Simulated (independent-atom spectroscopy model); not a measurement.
Model calculation of the angle-resolved photoelectron peak ratio of a uniform film on a substrate, with effective attenuation lengths from TPP-2M inelastic mean free paths (nominal band gaps) corrected for elastic scattering by the single-scattering albedo, Dirac-Hartree-Slater cross sections, magic-angle geometry in the dipole approximation. Angles are from the surface normal. Film WSe₂ (8.89 g/cm³) on Si (2.33 g/cm³), photon energy 1253.6 eV, peaks W 4d5/2 (film) and Si 2s (substrate).

Attenuation lengths: 1.46 nm for the film peak in the film, 1.58 nm for the substrate peak in the film and 2.33 nm in the substrate.

**Question.** The model is R = R∞·[1 − exp(−d/(L_f cos θ))]/exp(−d/(L_s cos θ)), with L_f and L_s the lengths of the film and substrate peaks in the film, and R∞ = 1.839 the ratio of the two bulk signals. How thick is the film?

```
emission angle (°)  film/substrate ratio
                 0                  1.31
                10                  1.33
                20                  1.41
                30                  1.57
                40                  1.85
                45                  2.06
                50                  2.36
                55                  2.79
```

**Answer.** d = 0.81 nm. At normal emission 1 − exp(−d/L_f) = 0.425 and exp(−d/L_s) = 0.598, which gives R ≈ 1.31.
